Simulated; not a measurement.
Relaxed LaNbO4 (space group I4_1/a):

```xyz
12
Lattice="-2.6635 2.6635 5.6575 2.6635 -2.6635 5.6575 2.6635 2.6635 -5.6575" Properties=species:S:1:pos:R:3 pbc="T T T"
La     0.0000     0.0000     0.0000
La     0.0000     2.6635     2.8288
Nb     0.0000     0.0000     5.6575
Nb     2.6635     0.0000     2.8288
O      0.9001     1.2809     4.6535
O      1.3826     0.9001     1.8248
O      1.7634     1.3826    -1.0040
O      1.2809     1.7634     7.4823
O      1.7634    -1.2809     3.8328
O      1.2809    -0.9001     6.6615
O      0.9001     3.9443    -1.8248
O      1.3826     3.5636     1.0040
```

A phonon eigenvector at Γ is frozen into this cell: atom i moves by Q times the vector below, so Q is the largest atomic displacement, in Å. The cell is held.

```csv
atom,x,y,z
La1,0.000,0.000,0.108
La2,0.000,0.000,-0.108
Nb3,0.000,0.000,0.245
Nb4,0.000,0.000,-0.245
O5,0.857,-0.387,0.340
O6,-0.387,-0.857,-0.340
O7,-0.857,0.387,0.340
O8,0.387,0.857,-0.340
O9,-0.857,0.387,-0.340
O10,0.387,0.857,0.340
O11,0.857,-0.387,-0.340
O12,-0.387,-0.857,0.340
```

The numbers are results of LDA (plane waves to 420 eV, PAW, scalar-relativistic), not measurements. k mesh 7×7×7 (Γ-centred), Fermi-Dirac smearing 0.05 eV. E stands for the smeared free energy. Stress and pressure are positive under compression. LaNbO4 is run without spin polarisation. LaNbO4 was relaxed with its symmetry unable to fall. This is one of several known forms of LaNbO4; the measured ambient cells at hand have space group No. 15. ΔE is measured from the undisplaced structure.

```
Q (Å)   P (GPa)  ΔE (meV/cell)  −dE/dQ from forces (eV/Å)
------  -------  -------------  -------------------------
-0.180     1.18            946                     10.600
-0.150     0.82            [?]                      8.790
-0.120     0.52            [?]                      7.003
-0.090      [?]            235                      5.235
-0.060     0.13            [?]                      3.482
-0.030     0.03             26                      1.738
0.000      0.00              0                      0.000
0.030      0.03             26                     -1.738
0.060      0.13            [?]                     -3.482
0.090       [?]            235                     -5.235
0.120      0.52            [?]                     -7.003
0.150      0.82            [?]                     -8.790
0.180      1.18            946                    -10.600
```

Q: What belongs in the gaps?

A: 
- -0.150, ΔE (meV/cell): 655
- -0.120, ΔE (meV/cell): 419
- -0.090, P (GPa): 0.29
- -0.060, ΔE (meV/cell): 104
- 0.060, ΔE (meV/cell): 104
- 0.090, P (GPa): 0.29
- 0.120, ΔE (meV/cell): 419
- 0.150, ΔE (meV/cell): 655

(For displaced atoms, the force is minus the slope of the energy, and its curvature is a force constant, which sets phonon frequencies.)
